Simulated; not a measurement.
A relaxed structure of InAs. All values below come from r2SCAN (plane waves to 500 eV, PAW, scalar-relativistic).

```
CELL_PARAMETERS angstrom
      0.00000     2.84185     2.84185
      2.84185     0.00000     2.84185
      2.84185     2.84185     0.00000
ATOMIC_POSITIONS crystal
  In 0.00000 0.00000 0.00000
  As 0.50000 0.50000 0.50000
```

Q: Find the space group and the Wyckoff positions (tolerance 0.01 Å).

A: Space group Fm-3m (No. 225); a = 5.6837 Å, b = 5.6837 Å, c = 5.6837 Å, α = 90.00°, β = 90.00°, γ = 90.00°

| atom | site | symmetry | x | y | z |
|---|---|---|---|---|---|
| In | 4a | m-3m | 0.0000 | 0.0000 | 0.0000 |
| As | 4b | m-3m | 0.5000 | 0.5000 | 0.5000 |

This is the rock salt type.

Q: Give the shortest distances between elements (the closest pairs, up to four, under 3.6 Å).

A: As–In 2.84 Å.

```json
{
 "volume_per_atom": "22.95 Å³",
 "density": "6.86 g/cm³",
 "band_gap": "zero (metallic)",
 "Density of states at the Fermi level": "about 0.56 states/eV/atom (0.05 eV Fermi–Dirac broadening, 14×14×14 k-mesh)"
}
```

No spin polarisation in the result.

The run could not lose the symmetry of its start.

The relaxed structure has the type that InAs is known to take under pressure; here it was relaxed at zero pressure, from a generated start.
